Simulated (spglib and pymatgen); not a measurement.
```cif
data_Mo8N8
_chemical_formula_sum 'Mo8 N8'
_space_group_name_H-M_alt 'P63mc'
_space_group_IT_number 186
_space_group_name_Hall 'P 6c -2c'
_cell_length_a 5.74304
_cell_length_b 5.74304
_cell_length_c 5.64356
_cell_angle_alpha 90.000
_cell_angle_beta 90.000
_cell_angle_gamma 120.000
loop_
_atom_site_label
_atom_site_type_symbol
_atom_site_symmetry_multiplicity
_atom_site_Wyckoff_symbol
_atom_site_fract_x
_atom_site_fract_y
_atom_site_fract_z
_atom_site_occupancy
Mo1 Mo 6 c 0.51426 0.02852 0.49264 1
Mo2 Mo 2 a 0.00000 0.00000 0.48566 1
N1 N 6 c 0.16649 0.33298 0.24876 1
N2 N 2 b 0.66667 0.33333 0.21714 1
```

### Question
How many optical modes are there at Γ, of which symmetry, and which show in IR and Raman spectra?

### Answer
Point group 6mm, 16 atoms in the primitive cell, 48 modes. Γ = 6A1 + 2A2 + 6B1 + 2B2 + 8E1 + 8E2. Acoustic: A1 + E1. IR active: 5A1 + 7E1. Raman active: 5A1 + 7E1 + 8E2. Silent: 2A2 + 6B1 + 2B2. (Labels as in phonopy's character tables, standard setting.)

The structure is the DFT-relaxed one (GGA, GGA+U or r2SCAN) of Materials Project entry mp-2811. By spglib and pymatgen, symprec 0.01 Å.
